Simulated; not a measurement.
## Energy ranking of Bi₂Te structures

Method: DFT PBE, scalar-relativistic, plane waves, PAW. Settings: cutoff 420 eV, Γ-centred meshes spaced at most about 0.3 Å⁻¹, and about 0.25 Å⁻¹ or finer for metals (2π included), Gaussian smearing. No spin polarisation.

Formation energies are uncorrected and refer to the elements' standard structures at the same level.

All energies are static (0 K, no zero-point motion). Larger cells and other orderings weren't all tried, so the list isn't exhaustive. No dispersion correction is applied, so the spacing and binding between layers, chains or molecules are poorly described (P42_12), and this can change margins and order among such cells. These runs have no spin–orbit coupling, which can matter for Bi and Te. The reference form of Te is held partly by dispersion forces, which this level lacks.

Invented guesses and database cells were relaxed alike, and ends that match in structure were merged. ΔE counts from the first row. Coordination counts Te atoms around Bi (those within 1.25 times the shortest such distance or 1.15 times the sum of covalent radii, 1.27 where that leaves under three; the shortest distance is added where it exceeds 1.18 times the sum of covalent radii; a slash parts the counts of unlike sites). The ends were matched against large subsets of the Crystallography Open Database and the Materials Project, so a missing match doesn't prove that a structure is unreported.

```
#                              reached from  type and space group  atoms  Å³/atom        coordination  ΔE (meV/atom)  gap on mesh (eV)       in databases
1                  a Materials Project cell    I4_1/amd (No. 141)      6     36.1                Bi 2              0              0.00  Materials Project
2  anti-tetragonal zirconia type (P4_2/nmc)    P4_2/nmc (No. 137)      6     37.4                Bi 2            114              0.00           no match
3                               random cell       P42_12 (No. 90)      6     40.5                Bi 2            124              0.00           no match
4                               random cell      I4/mmm (No. 139)      3     40.0                Bi 2            401              0.00           no match
5                               random cell      P6/mmm (No. 191)      6     52.7  Bi 2/12 from 6.5 Å            436              0.00           no match
```

The lowest: Space group I4_1/amd (No. 141), tetragonal, a = 8.347 Å, c = 6.216 Å. Bi has 2 Te at 3.13 Å and 4 Bi at 3.34 Å; Te is surrounded by 4 Bi at 3.13 Å. Its energy over the elements is −0.05 eV/atom. It lies below the elements, which doesn't yet make it stable against other compounds or structures. Materials Project cells can be hypothetical, and an observed structure of this formula, if there is one, may be missing.

```cif
data_structure
_symmetry_space_group_name_H-M 'P 1'
_symmetry_Int_Tables_number 1
_cell_length_a 6.6702
_cell_length_b 6.6702
_cell_length_c 6.6702
_cell_angle_alpha 102.539
_cell_angle_beta 102.539
_cell_angle_gamma 124.458
_cell_volume 216.51
loop_
_atom_site_label
_atom_site_type_symbol
_atom_site_fract_x
_atom_site_fract_y
_atom_site_fract_z
_atom_site_occupancy
Bi1 Bi 0.37500 0.62500 0.75000 1
Bi2 Bi 0.87500 0.62500 0.25000 1
Bi3 Bi 0.37500 0.12500 0.75000 1
Bi4 Bi 0.37500 0.62500 0.25000 1
Te1 Te 0.00000 0.00000 0.00000 1
Te2 Te 0.75000 0.25000 0.50000 1
```

The second: Space group P4_2/nmc (No. 137), tetragonal, a = 4.433 Å, c = 11.419 Å. Bi is surrounded by 2 Te at 3.15 Å and 4 Bi at 3.37 Å; Te has 4 Bi at 3.15 Å. Counting Te atoms around Bi, the first and the second both have Bi 2. Cells relaxed within their symmetry can be saddle points. Some types were kept out of the candidates beforehand, so the set may lack a known form.
